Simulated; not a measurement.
**ReP₄Au₃: a first pass over candidate cells**

These are results of DFT PBE, scalar-relativistic, plane waves, PAW, not measurements. The screen uses 420 eV, coarse Γ-centred meshes (up to 0.6 Å⁻¹ on the start cell), Gaussian smearing of 0.2 eV, tolerances of 0.08 eV/Å and 0.8 GPa and 16 steps at most, with the symmetry of each start kept. No spin polarisation. Energies are free energies per atom, good to about 0.1 eV/atom between metallic cells, end volumes are rough, and groups of ends are read at 0.1 Å.

The candidates are structure types from databases with the species swapped and random cells on Wyckoff sites, with guessed sizes.

```
 #               made from                           sites  V start (Å³/atom)
 1       VFe3Si4 cell (R3)          Re 3a; P 3a, 9b; Au 9b               16.8
 2    Y4SiS3 cell (I4/mmm)      Re 2a; P 4e, 4c; Au 2b, 4d               19.3
 3  CsCd4As3 cell (P4/mmm)          Re 1b; P 4i; Au 2h, 1a               19.5
 4   random sites (P6/mmm)              Re 1b; P 4h; Au 3f               19.4
 5    random sites (P-6m2)      Re 1f; P 3j, 1e; Au 2h, 1c               22.5
 6    random sites (Pm-3m)          Re 1b; P 3d, 1a; Au 3c               20.7
 7    Ca3PbSe4 cell (Pmmm)  Re 1e; P 1c, 2t, 1a; Au 2s, 1g               19.8
 8    NbTl3S4 cell (I-43m)              Re 2a; P 8c; Au 6b               22.0
 9    random sites (Im-3m)              Re 2a; P 8c; Au 6b               18.9
10   random sites (P6/mmm)          Re 1b; P 4h; Au 2c, 1a               19.9
11    random sites (P-4m2)          Re 1a; P 4k; Au 2g, 1d               22.0
12    random sites (F-43m)     Re 4d; P 16e; Au 4c, 4b, 4a               22.1
13   MgMn3Te4 cell (P-4m2)      Re 1a; P 2g, 2g; Au 2f, 1d               26.2
14   random sites (P6/mmm)          Re 1a; P 2e, 2e; Au 3f               20.1
15    random sites (F-43m)     Re 4c; P 16e; Au 4b, 4d, 4a               20.4
16   random sites (I4/mmm)          Re 2a; P 8h; Au 4d, 2b               21.2
17    random sites (Pm-3m)          Re 1a; P 3d, 1b; Au 3c               23.2
18  Ca4Cd3Au cell (P4/mmm)      Re 1a; P 2h, 2h; Au 2g, 1b               22.8
19   Mn4Sb3As cell (P-6m2)      Re 1a; P 2h, 2h; Au 1b, 2i               19.7
20    Li3SbS4 cell (P-43m)              Re 1a; P 4e; Au 3d               26.2
```

**Question.** Which candidates end lowest after the short relaxation, and how do the others rank?

**Answer.** The lowest end has space group P-43m (No. 215) and 24.1 Å³/atom; only candidate 20 reaches it. The lowest start before relaxing, candidate 20, is that one.

| # | E start (eV/atom) | E end (eV/atom) | end group | V end (Å³/atom) | finished | same end as |
| --- | --- | --- | --- | --- | --- | --- |
| 20 | 0.04 | 0.00 | P-43m | 24.1 | yes | - |
| 13 | 0.50 | 0.11 | P-4m2 | 21.1 | yes | - |
| 19 | 0.44 | 0.12 | P-6m2 | 17.1 | yes | - |
| 1 | 0.55 | 0.16 | R3m | 17.2 | stopped early | - |
| 7 | 0.49 | 0.19 | Pmmm | 17.2 | yes | - |
| 18 | 1.04 | 0.23 | P4/mmm | 16.0 | yes | - |
| 2 | 0.42 | 0.24 | I4/mmm | 18.2 | yes | - |
| 17 | 0.82 | 0.28 | Pm-3m | 16.9 | yes | - |
| 8 | 0.75 | 0.32 | I-43m | 17.4 | yes | - |
| 6 | 0.61 | 0.42 | Pm-3m | 17.4 | yes | - |
| 10 | 0.90 | 0.43 | P6/mmm | 18.7 | yes | - |
| 16 | 0.70 | 0.49 | I4/mmm | 17.2 | yes | - |
| 9 | 0.70 | 0.49 | Im-3m | 15.8 | yes | - |
| 14 | 5.97 | 0.52 | P6/mmm | 39.0 | stopped early | - |
| 3 | 1.16 | 0.57 | P4/mmm | 17.3 | yes | - |
| 11 | 1.02 | 0.86 | P4/mmm | 19.6 | yes | - |
| 4 | 5.49 | 0.91 | P6/mmm | 21.5 | stopped early | - |
| 15 | 3.31 | 1.17 | F-43m | 35.2 | yes | - |
| 5 | 5.31 | 1.80 | P-6m2 | 28.4 | yes | - |
| 12 | 4.21 | 2.53 | F-43m | 35.8 | yes | - |

Energies count from the lowest end; groups are read at 0.1 Å. Cells stopped early, at the step cap or the time limit, are upper bounds. Ends are matched loosely, so a merged end can be a slightly distorted copy, and ends listed apart can be strained forms of one structure.

These runs have no spin–orbit coupling, which can matter for Au and Re. A magnetic state wasn't ruled out in cells without spin, among them P-43m. The runs shown took about 6.8 CPU minutes on AMD EPYC 9R45 96-Core Processor (Zen 5), a shared host. Some structure types and database cells were kept out of the candidates from the start, so a known form may be missing.
